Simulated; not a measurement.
One stationary structure of Be. Space group P6₃/mmc (No. 194), hcp (Mg type). Level of theory: r2SCAN (plane waves to 500 eV, PAW, scalar-relativistic).

Space group P6₃/mmc (No. 194); a = 2.263 Å, b = 2.263 Å, c = 3.563 Å, α = 90.00°, β = 90.00°, γ = 120.00°

```tsv
atom	site	symmetry	x	y	z
Be	2c	-6m2	0.3333	0.6667	0.2500
```

```json
{
 "volume_per_atom": "7.90 Å³",
 "band_gap": "no gap (metallic)",
 "Density of states at the Fermi level": "about 0.037 states/eV/atom (0.05 eV Fermi–Dirac broadening, 23×23×13 k-mesh)",
 "shortest_distances": "Be–Be 2.21 Å",
 "k-mesh": "23×23×13"
}
```

No spin polarisation in the result.

The run could not lose the symmetry of its start.

It was reached from a disturbed copy of a Im-3m (No. 229) cell (bcc (W type)), against which it lies -0.10 eV/atom.
